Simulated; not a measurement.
Here is an unrelaxed guess for MgZn₃S₄.

```cif
data_structure
_symmetry_space_group_name_H-M 'Cmmm'
_symmetry_Int_Tables_number 65
_cell_length_a 7.6033
_cell_length_b 10.7528
_cell_length_c 3.8017
_cell_angle_alpha 90.000
_cell_angle_beta 90.000
_cell_angle_gamma 90.000
_cell_volume 310.81
loop_
_atom_site_label
_atom_site_type_symbol
_atom_site_symmetry_multiplicity
_atom_site_Wyckoff_symbol
_atom_site_fract_x
_atom_site_fract_y
_atom_site_fract_z
_atom_site_occupancy
Mg1 Mg 2 a 0.00000 0.00000 0.00000 1
Zn1 Zn 4 f 0.25000 0.25000 0.50000 1
Zn2 Zn 2 b 0.50000 0.00000 0.00000 1
S1 S 4 i 0.50000 0.75000 0.00000 1
S2 S 4 h 0.75000 0.00000 0.50000 1
```

Computed with an electronic-structure code, DFT PBE, scalar-relativistic, plane waves, PAW. Cutoff 420 eV; k points 4×4×4 on the computed 8-atom cell (Γ-centred); Gaussian smearing, width 0.10 eV; no spin polarisation.

The zero of energy is the elements' standard structures at the same level; no fitted shifts are applied.

**Question.** What does a single point on this coarse mesh give?

**Answer.** The pressure is -8.2 GPa (the mean over three directions, positive in compression), the largest force is 0.29 eV/Å, and the energy is −0.65 eV/atom against the elements. The shortest distance is 2.69 Å.

**Question.** Is it a good guess?

**Answer.** A fair one: relaxing gains under 0.1 eV/atom (the start's value is from the coarse mesh, so the gain is rough) in 13 ionic steps and ends at −0.73 eV/atom on the finer mesh. The symmetry stays Cmmm (No. 65). The volume per atom shrinks by 12.7 %, from 19.4 to 17.0 Å³. The shortest distance goes from 2.69 Å (Mg–S and Zn–S) to 2.53 Å (Zn–S). Conventional cell: a = 7.267 Å, b = 10.264 Å, c = 3.637 Å. Around Mg lie 6 S at 2.59–2.60 Å; Zn on a site of symmetry 2/m has 6 S at 2.57 Å; S on a site of symmetry m2m is surrounded by 5 Zn at 2.53–2.57 Å and 1 Mg at 2.60 Å; 2 more sites not described.

The last run used a 6×6×10 mesh (in the run's order of axes) for its 8-atom cell and Gaussian smearing of 0.10 eV. The reference form of S is held partly by dispersion forces, which this level lacks. The relaxation can't lower the symmetry of the start, and the grade says only how near the guess is to its own end. Symmetry constrained the relaxation, so the result can be a saddle point.

Wall-clock times with 8 atoms in the input, where recorded: PBE single point, 4.3 s; PBE cell relaxation (3 runs), 15 to 61 s each. They ran on one thread of Intel Xeon 6975P-C (Granite Rapids). Launch command: `dft run input.yaml --threads 1 --pin off --max-ram 2560MiB --backend cpu --events-out ev --progress --plain --runs-dir out`. The times give a sense of scale, and aren't a controlled comparison. The hosts were shared with other jobs. The program was a development build.
